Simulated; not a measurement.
Here is the system:

AlBN₂:
```yaml
crystal:
  lattice:
    - [-2.04391, 2.04391, 3.80900]
    - [2.04391, -2.04391, 3.80900]
    - [2.04391, 2.04391, -3.80900]
  atoms:
    - { symbol: Al, position: [0.00000, 0.00000, 0.00000] }
    - { symbol: Al, position: [0.75000, 0.25000, 0.50000] }
    - { symbol: B, position: [0.50000, 0.50000, 0.00000] }
    - { symbol: B, position: [0.25000, 0.75000, 0.50000] }
    - { symbol: N, position: [0.37500, 0.43185, 0.55685] }
    - { symbol: N, position: [0.56815, 0.12500, 0.94315] }
    - { symbol: N, position: [0.87500, 0.81815, 0.44315] }
    - { symbol: N, position: [0.18185, 0.62500, 0.05685] }
```

This is the PBEsol-relaxed structure.

**Question.** All from plane-wave PAW PBEsol, unless another level is named. Estimate the Born charges (a third of the trace).

**Answer.** Al +2.68, B +2.09, N -2.39 e.

**Question.** Give the largest static χ(2) component.

**Answer.** 2.5 pm/V.

Space group I-42d (chalcopyrite). The start of the workflow was typed in or built on a structure type; neither database checked (COD, Materials Project) lists it. Its standing as an ambient phase is unchecked. The PBEsol relaxation kept the symmetry of its start; phonons on a q-mesh show no instability. The volume moved by -19 % from the start of the relaxation.

Potentials: the later of the program's two PAW sets.
